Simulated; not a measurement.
BaSi (Cmcm), relaxed with PBE (plane waves, PAW): a = 5.0281 Å, b = 12.1184 Å, c = 4.1433 Å, α = 90.00°, β = 90.00°, γ = 90.00°.

| Item | Value |
|---|---|
| ΔH_f (eV/atom) | -0.45 |

### Question
The same phase is relaxed and computed with r²SCAN in the same code. What are the cell and these values now?

### Answer
a = 5.070 Å, b = 12.017 Å, c = 4.150 Å, α = β = γ = 90.00°.

* **ΔH_f (eV/atom)**: -0.53

Standing as an ambient phase not checked: BaSi, Cmcm (Ba on 4c, Si on 4c). All cells were relaxed under the symmetry of their starts (and spin orders); stability against distortions was not tested throughout. Spin–orbit coupling is left out wherever it is not named.

Potentials: the later of the program's two PAW sets.

The program is a plane-wave DFT code.

Formation energies count from the lowest solids of the elements computed at the same level, not from gases.
